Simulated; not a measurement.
# Energy ranking of RuCl2 structures

Computed with DFT PBE, scalar-relativistic, plane waves, PAW. Settings: cutoff 420 eV, Γ-centred meshes spaced at most about 0.3 Å⁻¹, and about 0.25 Å⁻¹ or finer for metals (2π included), Gaussian smearing. Spin is collinear in cells that carry moments; the others ran without spin or lost their moments.

The zero of energy is the elements' standard structures at the same level (Cl₂ as a molecule); no fitted shifts are applied.

These are static total energies at zero pressure. The comparison covers the computed candidates alone. No dispersion correction is applied, so the spacing and binding between layers, chains or molecules are poorly described (R-3m, P6_3/mmc), and this can change margins and order among such cells. Kohn–Sham gaps at this level usually fall short of measured ones. The magnetic state reached may not be the lowest.

Invented guesses were relaxed alike, and ends that match in structure, energy and magnetic state were merged. ΔE counts from the first row. Coordination counts Cl atoms around Ru (those within 1.25 times the shortest such distance or 1.15 times the sum of covalent radii, 1.27 where that leaves under three; the shortest distance is added where it exceeds 1.18 times the sum of covalent radii). The ends were matched against large subsets of the Crystallography Open Database and the Materials Project, so a missing match doesn't prove that a structure is unreported.

```json
{"#": "1", "reached from": "cadmium chloride type (R-3m)", "type and space group": "cadmium chloride, R-3m (No. 166)", "atoms": "3", "Å³/atom": "23.9", "coordination": "Ru 6", "ΔE (meV/atom)": "0", "gap on mesh (eV)": "1.08", "moments": "none", "in databases": "no match"}
{"#": "2", "reached from": "Te2Mo type (P6_3/mmc)", "type and space group": "2H molybdenite, P6_3/mmc (No. 194)", "atoms": "6", "Å³/atom": "25.5", "coordination": "Ru 6", "ΔE (meV/atom)": "365", "gap on mesh (eV)": "0.40", "moments": "parallel, 2.9 μB", "in databases": "no match"}
{"#": "3", "reached from": "Hg2Rh type (P4/mmm)", "type and space group": "P4/mmm (No. 123)", "atoms": "3", "Å³/atom": "18.3", "coordination": "Ru 8", "ΔE (meV/atom)": "589", "gap on mesh (eV)": "0.00", "moments": "none", "in databases": "no match"}
{"#": "4", "reached from": "NbCo2 type (Fd-3m)", "type and space group": "Fd-3m (No. 227)", "atoms": "6", "Å³/atom": "21.5", "coordination": "Ru 12 from 3.3 Å", "ΔE (meV/atom)": "1845", "gap on mesh (eV)": "0.00", "moments": "parallel, 2.9 μB, with smaller opposite ones on Cl", "in databases": "no match"}
```

The lowest: Space group R-3m (No. 166), trigonal, a = 3.599 Å, c = 19.184 Å. Ru has 6 Cl at 2.41 Å; Cl is surrounded by 3 Ru at 2.41 Å. Its energy over the elements is −0.316 eV/atom. A negative formation energy is needed for stability but isn't enough: competing phases decide. An observed structure of this formula, if there is one, may be missing.

```cif
data_structure
_symmetry_space_group_name_H-M 'R-3m:H'
_symmetry_Int_Tables_number 166
_cell_length_a 3.5988
_cell_length_b 3.5988
_cell_length_c 19.1837
_cell_angle_alpha 90.000
_cell_angle_beta 90.000
_cell_angle_gamma 120.000
_cell_volume 215.17
loop_
_atom_site_label
_atom_site_type_symbol
_atom_site_symmetry_multiplicity
_atom_site_Wyckoff_symbol
_atom_site_fract_x
_atom_site_fract_y
_atom_site_fract_z
_atom_site_occupancy
Ru1 Ru 3 a 0.00000 0.00000 0.00000 1
Cl1 Cl 6 c 0.66667 0.33333 0.06373 1
```

The second: Space group P6_3/mmc (No. 194), hexagonal, a = 3.465 Å, c = 14.693 Å. Ru is surrounded by 6 Cl at 2.59 Å; Cl is surrounded by 3 Ru at 2.59 Å. Counting Cl atoms around Ru, the first and the second both have Ru 6. Cells relaxed within their symmetry can be saddle points. Some candidate types were left out of the draw beforehand, so a known form may be missing.
